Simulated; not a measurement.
Input:

Input:
```yaml
crystal:
  lattice:
    - [5.2024988387, 0.0, 0.0]
    - [-2.6012494193, 4.5054961574, 0.0]
    - [0.0, 0.0, 2.9072943663]
  atoms:
    - { symbol: Ta, position: [0.0, 0.0, 0.0] }
    - { symbol: Ta, position: [0.3333333333, 0.6666666667, 0.5] }
    - { symbol: Ta, position: [0.6666666667, 0.3333333333, 0.5] }
    - { symbol: N, position: [0.3923109219, 0.0, 0.0] }
    - { symbol: N, position: [0.6076890781, 0.6076890781, 0.0] }
    - { symbol: N, position: [0.0, 0.3923109219, 0.0] }
kpoints:
  mp_grid: { grid: [9, 9, 14] }
hamiltonian:
  xc: r2scan
  pseudopotentials: { kind: paw }
scf:
  occupations: { method: gaussian, width: 0.05 }
relax:
  f_tol: 0.01
  max_steps: 60
  cell: { stress_tol: 0.03 }
output: { eigenvalues: true }
```

Output (shortened):

```
Pseudopotential: Ta, paw, valence charge 13
Pseudopotential: N, paw, valence charge 5
Functional definition: r2SCAN
Crystal: 6 atoms, lattice volume = 68.147 Å³
Basis set: ecut = 500 eV, 1763 PW (Γ), exchange–correlation on 160×160×96 points (64 copies of the dense FFT grid, shifted against one another)
Bands: 33, of which v1, the nominal top of the filled ones, is band 27 counted from 1 (26 counted from 0)
Symmetry: 12 space group operations
Space group: P-62m (ITA 189), of the structure as read, at distance tolerance 4.1e-5 Å
k-points: 96 of 1134 (time reversal used)
SCF iter   1: F=—  HF=-30995.304840 eV  |F-HF|=—  |Δ(HF+E_count)|=         —  Δρ=1.21e-2  dr2=7.99e-2  dr2_τ=4.56e-1  ethr=1.77e-3  ⟨swp⟩=6.0  Hψ=13416  notcnv=0  defer=3
preconditioner: auto → Kerker (q_TF=auto, 2.625 Å⁻¹)
SCF iter   2: F=—  HF=-30995.536418 eV  |F-HF|=—  |Δ(HF+E_count)|=   2.32e-1  Δρ=8.36e-3  dr2=3.14e-2  dr2_τ=2.06e-3  ethr=1.48e-4  ⟨swp⟩=2.2  Hψ=5833  notcnv=0  defer=148
SCF iter   3: F=—  HF=-30995.546602 eV  |F-HF|=—  |Δ(HF+E_count)|=   1.02e-2  Δρ=3.04e-3  dr2=6.57e-3  dr2_τ=1.09e-3  ethr=5.81e-5  ⟨swp⟩=2.0  Hψ=4889  notcnv=0  defer=148
SCF iter   4: F=—  HF=-30995.545413 eV  |F-HF|=—  |Δ(HF+E_count)|=   1.19e-3  Δρ=7.55e-4  dr2=3.03e-4  dr2_τ=7.48e-5  ethr=1.22e-5  ⟨swp⟩=2.0  Hψ=4443  notcnv=0  defer=148
SCF iter   5: F=—  HF=-30995.545587 eV  |F-HF|=—  |Δ(HF+E_count)|=   1.74e-4  Δρ=2.57e-4  dr2=4.05e-5  dr2_τ=8.59e-7  ethr=5.62e-7  ⟨swp⟩=2.0  Hψ=4448  notcnv=0  defer=148
SCF iter   6: F=—  HF=-30995.545618 eV  |F-HF|=—  |Δ(HF+E_count)|=   3.16e-5  Δρ=3.60e-5  dr2=9.31e-7  dr2_τ=6.42e-8  ethr=7.50e-8  ⟨swp⟩=2.0  Hψ=4366  notcnv=0  defer=148
SCF iter   7: F=-30995.545619 eV  HF=-30995.545619 eV  |F-HF|=1.60e-8  |Δ(HF+E_count)|=   3.96e-7  Δρ=7.43e-6  dr2=2.12e-8  dr2_τ=4.64e-9  ethr=1.85e-10  ⟨swp⟩=10.9  Hψ=15475  notcnv=0
SCF 1 converged in 7 iterations: F = -30995.545619 eV  dr2 = 2.12e-8
relax step   1: F+E_penalty+E_count = -30995.54561865 eV  Δ(F+E_penalty+E_count) = +0.000e0 eV  max|allowed force component| = 5.622e-3 eV/Å  Δτ_max = 0.0000 Å  P = +0.010 GPa  Ω = 68.147 Å³  (7 SCF iters, dr2 threshold 1.00e-7 eV, accepted)
Crystal: 6 atoms, lattice volume = 68.146 Å³
iter 1 solved again at ethr=4.09e-8 eV; its pass at ethr=3.10e-3 eV (dr2=2.21e-5 eV) is discarded
SCF iter   1: F=—  HF=-30995.545580 eV  |F-HF|=—  |Δ(HF+E_count)|=         —  Δρ=1.78e-4  dr2=2.51e-5  dr2_τ=4.21e-5  ethr=4.09e-8  ⟨swp⟩=3.0  Hψ=17007  notcnv=0
preconditioner: auto → Kerker (q_TF=auto, 2.625 Å⁻¹)
SCF iter   2: F=—  HF=-30995.545596 eV  |F-HF|=—  |Δ(HF+E_count)|=   1.62e-5  Δρ=8.09e-5  dr2=4.15e-6  dr2_τ=4.31e-7  ethr=4.09e-8  ⟨swp⟩=2.1  Hψ=5121  notcnv=0
SCF iter   3: F=—  HF=-30995.545596 eV  |F-HF|=—  |Δ(HF+E_count)|=   5.82e-8  Δρ=3.08e-5  dr2=7.85e-7  dr2_τ=5.23e-8  ethr=7.69e-9  ⟨swp⟩=2.1  Hψ=4040  notcnv=0
SCF iter   4: F=-30995.545596 eV  HF=-30995.545596 eV  |F-HF|=3.18e-9  |Δ(HF+E_count)|=   6.65e-8  Δρ=6.74e-6  dr2=2.30e-8  dr2_τ=1.49e-9  ethr=1.17e-10  ⟨swp⟩=3.5  Hψ=13915  notcnv=0
SCF 2 converged in 4 iterations: F = -30995.545596 eV  dr2 = 2.30e-8
relax step   2: F+E_penalty+E_count = -30995.54559637 eV  Δ(F+E_penalty+E_count) = +2.229e-5 eV  max|allowed force component| = 7.536e-3 eV/Å  Δτ_max = 0.0004 Å  P = -0.011 GPa  Ω = 68.146 Å³  energy of the carried Pulay correction = -5.725e-7 eV  (4 SCF …
Crystal: 6 atoms, lattice volume = 68.148 Å³
iter 1 solved again at ethr=1.38e-8 eV; its pass at ethr=3.10e-3 eV (dr2=7.45e-6 eV) is discarded
SCF iter   1: F=—  HF=-30995.545611 eV  |F-HF|=—  |Δ(HF+E_count)|=         —  Δρ=1.06e-4  dr2=8.51e-6  dr2_τ=2.08e-5  ethr=1.38e-8  ⟨swp⟩=3.1  Hψ=17079  notcnv=0
preconditioner: auto → Kerker (q_TF=auto, 2.625 Å⁻¹)
SCF iter   2: F=—  HF=-30995.545618 eV  |F-HF|=—  |Δ(HF+E_count)|=   7.30e-6  Δρ=4.80e-5  dr2=1.23e-6  dr2_τ=1.65e-7  ethr=1.38e-8  ⟨swp⟩=2.0  Hψ=5099  notcnv=0
SCF iter   3: F=—  HF=-30995.545632 eV  |F-HF|=—  |Δ(HF+E_count)|=   1.31e-5  Δρ=1.85e-5  dr2=2.43e-7  dr2_τ=1.51e-8  ethr=2.28e-9  ⟨swp⟩=2.2  Hψ=4142  notcnv=0
SCF iter   4: F=—  HF=-30995.545632 eV  |F-HF|=—  |Δ(HF+E_count)|=   2.38e-9  Δρ=4.09e-6  dr2=8.32e-9  dr2_τ=1.42e-9  ethr=4.49e-10  ⟨swp⟩=2.1  Hψ=4468  notcnv=0
SCF iter   5: F=—  HF=-30995.545632 eV  |F-HF|=—  |Δ(HF+E_count)|=   2.30e-9  Δρ=1.55e-6  dr2=1.63e-9  dr2_τ=3.55e-10  ethr=1.54e-11  ⟨swp⟩=2.2  Hψ=4978  notcnv=0
SCF iter   6: F=—  HF=-30995.545632 eV  |F-HF|=—  |Δ(HF+E_count)|=  1.20e-10  Δρ=3.12e-7  dr2=3.41e-11  dr2_τ=3.31e-12  ethr=3.01e-12  ⟨swp⟩=2.0  Hψ=4854  notcnv=0
SCF iter   7: F=-30995.545632 eV  HF=-30995.545632 eV  |F-HF|=0.00e0  |Δ(HF+E_count)|=  6.55e-11  Δρ=6.38e-8  dr2=2.95e-12  dr2_τ=3.25e-13  ethr=1.00e-12  ⟨swp⟩=6.0  Hψ=14651  notcnv=0
SCF 3 converged in 7 iterations: F = -30995.545632 eV  dr2 = 2.95e-12
relax step   3: F+E_penalty+E_count = -30995.54563163 eV  Δ(F+E_penalty+E_count) = -1.298e-5 eV  max|allowed force component| = 3.583e-3 eV/Å  Δτ_max = 0.0000 Å  P = -0.001 GPa  Ω = 68.148 Å³  energy of the carried Pulay correction = -9.169e-7 eV  (7 SCF iters, accepted)
Crystal: 6 atoms, lattice volume = 68.148 Å³
iter 1 solved again at ethr=1.96e-8 eV; its pass at ethr=3.10e-3 eV (dr2=1.06e-5 eV) is discarded
SCF iter   1: F=—  HF=-30995.545619 eV  |F-HF|=—  |Δ(HF+E_count)|=         —  Δρ=1.11e-6  dr2=1.05e-10  dr2_τ=6.29e-10  ethr=1.96e-8  ⟨swp⟩=4.0  Hψ=23850  notcnv=0
preconditioner: auto → Kerker (q_TF=auto, 2.625 Å⁻¹)
SCF iter   2: F=—  HF=-30995.545634 eV  |F-HF|=—  |Δ(HF+E_count)|=   1.52e-5  Δρ=5.68e-7  dr2=3.16e-11  dr2_τ=2.90e-11  ethr=1.00e-12  ⟨swp⟩=3.0  Hψ=7184  notcnv=0
SCF iter   3: F=-30995.545634 eV  HF=-30995.545634 eV  |F-HF|=7.28e-12  |Δ(HF+E_count)|=  5.09e-11  Δρ=2.51e-7  dr2=5.22e-12  dr2_τ=5.44e-12  ethr=1.00e-12  ⟨swp⟩=8.0  Hψ=15398  notcnv=0
SCF 4 converged in 3 iterations: F = -30995.545634 eV  dr2 = 5.22e-12
relax step   4: F+E_penalty+E_count = -30995.54563372 eV  Δ(F+E_penalty+E_count) = -2.087e-6 eV  max|allowed force component| = 3.584e-3 eV/Å  Δτ_max = 0.0000 Å  P = -0.001 GPa  Ω = 68.148 Å³  stress off target by 6.53e-3 GPa  SCF on the basis re-selected at …
basis re-selected at this cell: Δ(F+E_penalty+E_count) = -2.087e-6 eV, ΔP =  0.000 GPa vs the last step
the relaxation is at rest under the 12 symmetry operations that the run kept from its start: a minimum is not shown …
SCF converged after 3 iterations
Stability not checked: this state was not tested for a lower state beside it, because too few of the mixer's solves of this state at the end of the SCF gave a …
Free energy (F): -30995.545634 eV
Harris-Foulkes:  -30995.545634 eV  (|F-HF|=7.28e-12)
Internal energy: -30995.544547 eV  (E = F + TS)
E sigma→0 (E₀):  -30995.545090 eV
Entropy (-TS):   -0.001087 eV (-0.181 meV/atom)
Fermi energy:    19.735161 eV
--- Per-component energies (eV) ---
  E_band       = -268.128559
  E_kinetic    = 1503.064816
  E_local      = -2035.747192  (includes V_loc(G=0)·N_el)
  E_nonlocal   = 179.197272
  E_hartree    = 691.992917
  E_xc         = -796.278296
  E_vxc        = -924.098439  (∫ρ·V_xc dr)
  E_paw        = -25656.735791  (= ΣΔE_a)
  E_vpaw       = -422.051155  (= ΣTr[D̂ρ^β])
  E_aug_tail   = 0.000297  (compensation charges beyond the density's cutoff)
  E_vtau       = 47.520032  (kinetic-family band-sum trace: ∫τ·v_τ [+ j·A + Jᵃ·Aᵃ] dr)
  E_ewald      = -4878.681036
  E_core_change = -2.357535  (= ΣΔE_core)
  E_smearing   = -0.001087  (= −TS)
  E_closure    = 0.000000  (closes the sum)
  Σ components = -30995.545634   (vs F -30995.545634, Δ=0.00e0)
  [band-id]    e_kinetic+e_local+e_nonlocal+2·e_hartree+e_vxc+e_vpaw+e_augmentation_tail+e_vtau = -268.128535   (vs E_band -268.128559, Δ=2.41e-5)
--- Forces (eV/Å), atoms counted from 1 ---
  atom   1  Ta     0.00000000     0.00000000     0.00000000
  atom   2  Ta     0.00000000     0.00000000     0.00000000
  atom   3  Ta     0.00000000     0.00000000     0.00000000
  atom   4  N     -0.00358357     0.00000000     0.00000000
  atom   5  N      0.00179178     0.00310346     0.00000000
  atom   6  N      0.00179178    -0.00310346     0.00000000
  max |Σ_I F_I| component: 1.34e-16 eV/Å
--- Stress (GPa, compression-positive) ---
       -0.004734       0.000000       0.000000
        0.000000      -0.004734       0.000000
        0.000000       0.000000       0.006525
  P = ⅓ Tr σ = -0.0010 GPa (-0.010 kbar)
--- Band table (eV; the first three rows and the last of 96) ---
  k-point 0: bands = ["-51.6754", "-51.6279", "-50.9797", "-17.8367", "-17.8367", "-17.4695", "-17.4695", "-17.2827", "-17.1715", "-16.9977", "-16.9977", "-16.3463", "0.2982", "2.9590", "2.9590", "9.9991", "12.7980", "12.7980", "12.9502", "13.6632", …
  k-point 1: bands = ["-51.6730", "-51.6257", "-50.9775", "-17.8290", "-17.8290", "-17.4618", "-17.4618", "-17.3292", "-17.2125", "-16.9969", "-16.9969", "-16.3836", "0.3958", "2.9322", "2.9322", "10.1723", "12.7181", "12.7181", "13.0396", "13.5966", …
  k-point 2: bands = ["-51.6664", "-51.6193", "-50.9714", "-17.8073", "-17.8073", "-17.4575", "-17.4398", "-17.4398", "-17.3259", "-16.9948", "-16.9948", "-16.4870", "0.6739", "2.8557", "2.8557", "10.6677", "12.4667", "12.4667", "13.1837", "13.5284", …
  k-point 95: bands = ["-51.6045", "-51.6045", "-50.9356", "-18.0732", "-18.0732", "-17.7448", "-17.4887", "-17.4887", "-17.2482", "-17.0378", "-16.9813", "-16.9813", "2.0462", "2.7216", "2.7216", "11.2308", "11.2308", "12.0735", "12.0735", "12.4122", …
--- Relaxed structure (3 steps of the walk, 2 accepted, 1 SCFs on fresh bases) ---
  F+E_penalty+E_count = -30995.54563372 eV   max|allowed force component| = 3.584e-3 eV/Å   (the final SCF, on the basis selected at the relaxed cell)
  cell:  # Å, volume = 68.1477 Å³
    - [5.2018133062691305, -2.8863645820906924e-11, 0.0]
    - [-2.6009066531095684, 4.504902468987421, 0.0]
    - [0.0, 0.0, 2.908112947375976]
  atoms:
    - { symbol: Ta, position: [0.0, 0.0, 0.0] }
    - { symbol: Ta, position: [0.3333333333333333, 0.6666666666666667, 0.5] }
    - { symbol: Ta, position: [0.6666666666666667, 0.33333333333333337, 0.5] }
    - { symbol: N, position: [0.39230954022724523, 0.0, 0.0] }
    - { symbol: N, position: [0.6076904597727547, 0.6076904597727548, 0.0] }
    - { symbol: N, position: [5.551115123125783e-17, 0.39230954022724535, 0.0] }
```

Cost: very roughly 2.7 core-minutes on shared cores.

The r²SCAN relaxation kept the symmetry of its start. No spin polarisation was allowed. Scalar-relativistic: spin–orbit coupling is off unless named, which matters more the heavier the elements.

Potentials: the later of the program's two PAW sets.

The program is a plane-wave DFT code.
